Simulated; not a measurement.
ZrSi2 (C49 type, space group Cmcm)

```xyz
6
Lattice="1.8444 -7.4313 0.0000 1.8444 7.4313 0.0000 0.0000 0.0000 3.6669" Properties=species:S:1:pos:R:3 pbc="T T T"
Si     1.8444    -6.6628     2.7502
Si     1.8444     6.6628     0.9167
Si     1.8444     3.7186     2.7502
Si     1.8444    -3.7186     0.9167
Zr     1.8444    -1.5733     2.7502
Zr     1.8444     1.5733     0.9167
```

In each cell atom 2 (Si, nearest neighbour Si at 2.392 Å; its periodic images, 3.7 Å or more away, move with it) moves by s·(1.000, 0.000, 0.000) (along Cartesian x), the rest being held.

All values below come from r2SCAN (plane waves to 500 eV, PAW, scalar-relativistic). k mesh 11×11×10 (Γ-centred), Fermi-Dirac smearing 0.05 eV. E stands for the smeared free energy. With partly filled bands, energies and forces of such displacements shift with the k mesh and the smearing. Relaxed ZrSi2 has the space group of a phase filed in the COD or a table of measured cells, and wasn't matched to it further. The PAW data are the program's earlier set. ZrSi2 is run without spin polarisation. ZrSi2 was relaxed with its symmetry unable to fall. ΔE is measured from the undisplaced structure.

Successive frames, forces in eV/Å:

```csv
frame,ΔE (meV/cell),F on Si1,F on Si2,F on Si3,F on Si4,F on Zr5,F on Zr6
s = 0.576 Å,1507,"(0.271, -0.500, 0.000)","(-5.099, 1.275, 0.000)","(0.099, 0.056, 0.000)","(-0.025, -0.132, 0.000)","(4.038, -1.424, 0.000)","(0.716, 0.725, 0.000)"
s = 0.432 Å,857,"(0.210, -0.307, 0.000)","(-3.916, 0.751, 0.000)","(0.091, 0.041, 0.000)","(-0.030, -0.084, 0.000)","(3.103, -0.804, 0.000)","(0.543, 0.403, 0.000)"
s = 0.288 Å,383,"(0.153, -0.154, 0.000)","(-2.652, 0.355, 0.000)","(0.073, 0.027, 0.000)","(-0.026, -0.043, 0.000)","(2.101, -0.366, 0.000)","(0.352, 0.181, 0.000)"
```

**Question.** What are the energy and the forces in the next frame, s = 0.144 Å?

**Answer.** ΔE (meV/cell) = 96.

| atom | Fx | Fy | Fz |
|---|---|---|---|
| Si1 | 0.077 | -0.047 | 0.000 |
| Si2 | -1.333 | 0.098 | 0.000 |
| Si3 | 0.041 | 0.017 | 0.000 |
| Si4 | -0.016 | -0.020 | 0.000 |
| Zr5 | 1.056 | -0.099 | 0.000 |
| Zr6 | 0.175 | 0.050 | 0.000 |

(A displaced cell: forces are minus the slopes of the energy, force constants its curvatures, and phonons follow from these.)
